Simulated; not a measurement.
CaF₂:
```xyz
12
Lattice="5.9274 0.0000 0.0000 0.0000 3.5629 0.0000 0.0000 0.0000 6.9716" Properties=species:S:1:pos:R:3 pbc="T T T"
Ca     1.4769     0.8907     6.1972
Ca     4.4505     2.6722     0.7744
Ca     1.4868     2.6722     2.7114
Ca     4.4406     0.8907     4.2602
F      2.8386     0.8907     1.1472
F      3.0887     2.6722     5.8244
F      0.1250     2.6722     4.6330
F      5.8023     0.8907     2.3386
F      3.8095     2.6722     2.9707
F      2.1179     0.8907     4.0010
F      5.0816     0.8907     6.4565
F      0.8458     2.6722     0.5152
```

Relaxed with r²SCAN. Independent-particle spectrum: no excitons, no local fields, no scissors shift; 0.1 eV broadening; ε₁ of the summed bands alone.

Problem. Tabulate the dielectric function from r²SCAN in a plane-wave PAW code.

Solution. 

```
E (eV)  ε₁ xx  ε₂ xx  ε₁ yy  ε₂ yy  ε₁ zz  ε₂ zz
------  -----  -----  -----  -----  -----  -----
0.0      2.10   0.00   2.10   0.00   2.12   0.00
0.4      2.10   0.00   2.10   0.00   2.12   0.00
0.8      2.10   0.00   2.11   0.00   2.13   0.00
1.2      2.11   0.00   2.11   0.00   2.13   0.00
1.6      2.12   0.00   2.12   0.00   2.14   0.00
2.0      2.13   0.00   2.13   0.00   2.15   0.00
2.4      2.14   0.00   2.14   0.00   2.16   0.00
2.8      2.15   0.00   2.15   0.00   2.18   0.00
3.2      2.17   0.00   2.17   0.00   2.19   0.00
3.6      2.19   0.00   2.19   0.00   2.21   0.00
4.0      2.21   0.00   2.22   0.00   2.24   0.00
4.4      2.24   0.00   2.24   0.00   2.27   0.00
4.8      2.28   0.00   2.28   0.00   2.30   0.00
5.2      2.31   0.00   2.31   0.00   2.34   0.00
5.6      2.36   0.00   2.36   0.00   2.38   0.00
6.0      2.41   0.00   2.41   0.00   2.44   0.00
6.4      2.48   0.00   2.48   0.00   2.50   0.00
6.8      2.55   0.00   2.55   0.00   2.58   0.00
7.2      2.65   0.00   2.65   0.00   2.68   0.00
7.6      2.77   0.00   2.77   0.00   2.80   0.00
8.0      2.93   0.00   2.93   0.00   2.96   0.00
8.4      3.17   0.00   3.15   0.00   3.20   0.00
8.8      3.60   0.05   3.57   0.06   3.63   0.13
9.2      4.00   0.34   3.91   0.34   3.95   0.37
9.6      4.79   0.81   4.56   0.66   4.72   0.84
10.0     4.83   2.50   5.09   2.53   5.18   2.10
10.4     4.07   3.12   4.11   3.16   2.76   3.59
10.8     2.31   3.94   3.69   3.39   3.23   2.79
11.2     2.33   3.81   2.16   4.69   3.11   4.63
11.6     1.26   4.07   1.73   3.90   1.65   3.97
12.0     0.28   3.66   0.16   4.23   0.77   3.95
```

Problem. From ε at 9.3 eV (xx: 4.14 + 0.42i), find n, k, the normal reflectivity and the absorption coefficient.

Solution. n = 2.04, k = 0.103, R = 12 %, α = 2kE/ħc = 97000 cm⁻¹.

With all bands, ε∞ without local fields is 2.37 (xx), 2.37 (yy), 2.38 (zz). DFPT, with local fields, gives 2.32 (xx), 2.33 (yy), 2.34 (zz).

Space group Pnma. The first step of the workflow began from a Materials Project structure, measured or hypothetical; the Crystallography Open Database copy checked does not list it. It is not the phase usual at ambient conditions (space group No. 225). Symmetry was held in the r²SCAN relaxation; of distortions, only those at the zone centre were tested.

Potentials: the later of the program's two PAW sets.
